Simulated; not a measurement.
TaRu:
```cif
data_RuTa
_chemical_formula_sum 'Ru1 Ta1'
_space_group_name_H-M_alt 'P 1'
_space_group_IT_number 1
_cell_length_a 3.17326
_cell_length_b 3.17326
_cell_length_c 3.17326
_cell_angle_alpha 90.000
_cell_angle_beta 90.000
_cell_angle_gamma 90.000
loop_
_space_group_symop_operation_xyz
  'x, y, z'
loop_
_atom_site_label
_atom_site_type_symbol
_atom_site_fract_x
_atom_site_fract_y
_atom_site_fract_z
_atom_site_occupancy
Ru1 Ru 0.00000 0.00000 0.00000 1
Ta1 Ta 0.50000 0.50000 0.50000 1
```

Relaxed with PBE.

**Question.** Which orbitals make up the states near the Fermi level in DFT-PBE with PAW potentials?

**Answer.** Within 0.5 eV of the Fermi level: Ta 5d 48 %, Ru 4d 45 %. Projections are on Löwdin-orthogonalised atomic valence shells; empty p or d shells of many metals are not among them.

**Question.** Tabulate the density of states.

**Answer.** States/eV per cell of 2 atoms, in 0.25 eV bins, energy from the Fermi level.

| E (eV) | total | Ru 4d | Ta 5d | Ta 6s |
|---|---|---|---|---|
| -7.85 | 0.14 | 0.00 | 0.00 | 0.07 |
| -7.60 | 0.17 | 0.00 | 0.00 | 0.08 |
| -7.35 | 0.20 | 0.00 | 0.01 | 0.09 |
| -7.10 | 0.23 | 0.01 | 0.01 | 0.11 |
| -6.85 | 0.28 | 0.01 | 0.02 | 0.12 |
| -6.60 | 0.34 | 0.03 | 0.03 | 0.15 |
| -6.35 | 0.44 | 0.06 | 0.05 | 0.18 |
| -6.10 | 1.08 | 0.37 | 0.22 | 0.30 |
| -5.85 | 1.55 | 0.59 | 0.40 | 0.34 |
| -5.60 | 1.88 | 0.79 | 0.57 | 0.33 |
| -5.35 | 2.10 | 0.98 | 0.66 | 0.30 |
| -5.10 | 2.19 | 1.21 | 0.73 | 0.11 |
| -4.85 | 2.60 | 1.45 | 0.86 | 0.07 |
| -4.60 | 2.50 | 1.30 | 0.87 | 0.05 |
| -4.35 | 1.33 | 0.73 | 0.51 | 0.01 |
| -4.10 | 2.28 | 1.53 | 0.68 | 0.01 |
| -3.85 | 4.64 | 3.29 | 1.24 | 0.00 |
| -3.60 | 3.30 | 2.24 | 0.96 | 0.01 |
| -3.35 | 2.46 | 1.65 | 0.71 | 0.02 |
| -3.10 | 2.46 | 1.67 | 0.62 | 0.04 |
| -2.85 | 3.81 | 2.56 | 0.90 | 0.07 |
| -2.60 | 3.94 | 2.62 | 0.96 | 0.11 |
| -2.35 | 2.53 | 1.34 | 0.81 | 0.17 |
| -2.10 | 1.75 | 1.03 | 0.46 | 0.10 |
| -1.85 | 1.74 | 1.21 | 0.31 | 0.07 |
| -1.60 | 0.68 | 0.31 | 0.21 | 0.06 |
| -1.35 | 0.54 | 0.21 | 0.19 | 0.04 |
| -1.10 | 0.49 | 0.18 | 0.19 | 0.03 |
| -0.85 | 0.48 | 0.18 | 0.21 | 0.02 |
| -0.60 | 0.50 | 0.19 | 0.25 | 0.02 |
| -0.35 | 0.79 | 0.36 | 0.37 | 0.01 |
| -0.10 | 2.47 | 1.26 | 1.07 | 0.05 |
| 0.15 | 3.94 | 1.85 | 1.82 | 0.09 |
| 0.40 | 3.36 | 1.31 | 1.84 | 0.05 |
| 0.65 | 3.15 | 1.07 | 1.85 | 0.05 |
| 0.90 | 2.78 | 0.87 | 1.64 | 0.03 |
| 1.15 | 3.51 | 1.04 | 2.12 | 0.01 |
| 1.40 | 2.55 | 0.66 | 1.52 | 0.02 |
| 1.65 | 1.27 | 0.26 | 0.89 | 0.02 |
| 1.90 | 0.95 | 0.19 | 0.68 | 0.02 |
| 2.15 | 0.79 | 0.16 | 0.56 | 0.02 |
| 2.40 | 0.85 | 0.16 | 0.61 | 0.02 |
| 2.65 | 1.01 | 0.18 | 0.75 | 0.02 |
| 2.90 | 1.38 | 0.25 | 1.03 | 0.03 |
| 3.15 | 2.00 | 0.37 | 1.50 | 0.04 |
| 3.40 | 2.08 | 0.39 | 1.57 | 0.04 |
| 3.65 | 1.86 | 0.35 | 1.39 | 0.04 |
| 3.90 | 1.67 | 0.31 | 1.25 | 0.04 |
| 4.15 | 0.74 | 0.13 | 0.50 | 0.04 |
| 4.40 | 0.68 | 0.07 | 0.32 | 0.17 |
| 4.65 | 0.91 | 0.06 | 0.40 | 0.25 |

Space group Pm-3m (CsCl type). The workflow started from an entry of the Crystallography Open Database (COD), which files this formula under 2 space groups. Whether it is the stable phase at ambient conditions was not checked. The cell was relaxed with PBE under the symmetry of its start; whether a distortion lowers the energy is not shown. The run is not spin-polarised. Spin–orbit coupling is left out wherever it is not named.

Potentials: the later of the program's two PAW sets.
